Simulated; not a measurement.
According to plane-wave PAW r²SCAN, CdIn₂O₄ in the spinel structure (Fd-3m) relaxes to a = 9.201 Å. In has 6 nearest neighbours from 2.19 Å (octahedral); Cd has 4 nearest neighbours from 2.20 Å (tetrahedral); O has 4 nearest neighbours from 2.19 Å (tetrahedral). Against the elements it lies at -1.67 eV/atom, with no fitted shifts.

It is gapped at this level: 1.57 eV (indirect). The valence maximum lies at L and the conduction minimum at Γ. The screened hybrid HSE06 puts the gap at 2.53 eV. Gap from r²SCAN with spin–orbit coupling: 1.56 eV. Electrons at the band edge weigh 0.20 mₑ (isotropic).

The bulk modulus is 1470 kbar. Bader charges are In +1.93, Cd +1.28, O -1.29 e.

Symmetry was held in the r²SCAN relaxation. The references are the lowest solids computed at this level, not always the standard phases (solids in place of the gases). Spin–orbit coupling is left out wherever it is not named.

Potentials: the later of the program's two PAW sets.
